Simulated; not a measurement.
Formation energies at 0 K from PBE in a plane-wave PAW code, against the elements in the same set-up, with no fitted corrections:

```
phase                                                   ΔH_f (eV/atom)
------------------------------------------------------  --------------
Zr5Ge4, P4_12_12 (Pearson symbol tP36)                          -0.858
TaGe, P-6m2 (Ta on 1a, Ge on 1f)                                -0.135
Ta3Ge, P4_2/n (Ta on 8g, Ta on 8g, Ta on 8g, Ge on 8g)          -0.281
ZrGe2, Cmcm (Ge on 4c, Zr on 4c, Ge on 4c)                      -0.609
Zr3Ge, P4_2/n (Zr on 8g, Zr on 8g, Zr on 8g, Ge on 8g)          -0.555
TaGe2, MoSi2 or CaC2 type                                       -0.179
ZrTa, Pmma (Ta on 2e, Zr on 2f)                                  0.149
Zr4TaGe4, P4_1 (Pearson symbol tP36)                            -0.779
```

Q: Is Zr4TaGe4, P4_1 (Pearson symbol tP36) stable against these phases and the elements?

A: The lowest competing mixture is 0.72 Zr5Ge4 + 0.15 Ta3Ge + 0.13 ZrGe2 (fractions of atoms) at -0.740 eV/atom, so it lies 39 meV/atom below it and is stable within this set. The full set behind this holds at least three quarters of the ordered compounds of these elements in the selection from the Crystallography Open Database that was checked; others could change the result. Above all, the known compound ZrGe, close in composition to Zr4TaGe4, is not among the rows, nor are Zr5Ge3 and Ta5Ge3, so this does not show that Zr4TaGe4 is stable in the full Zr–Ta–Ge system.

Constructed cells (a structure type filled with these elements, in neither database checked): TaGe, P-6m2 (Ta on 1a, Ge on 1f); TaGe2, MoSi2 or CaC2 type. Typed or built starts, not in the databases checked: ZrTa, Pmma (Ta on 2e, Zr on 2f). Standing as an ambient phase not checked: Zr4TaGe4, P4_1 (Pearson symbol tP36); Zr5Ge4, P4_12_12 (Pearson symbol tP36); Ta3Ge, P4_2/n (Ta on 8g, Ta on 8g, Ta on 8g, Ge on 8g); ZrGe2, Cmcm (Ge on 4c, Zr on 4c, Ge on 4c); Zr3Ge, P4_2/n (Zr on 8g, Zr on 8g, Zr on 8g, Ge on 8g). Perhaps ordered models of mixed-site phases: Zr4TaGe4, P4_1 (Pearson symbol tP36). All cells were relaxed under the symmetry of their starts (and spin orders); stability against distortions was not tested throughout. Rows with no word on spin ran without spin polarisation. Spin–orbit coupling is left out wherever it is not named.

Potentials: the later of the program's two PAW sets.

Formation energies count from the lowest solids of the elements computed at the same level, not from gases.
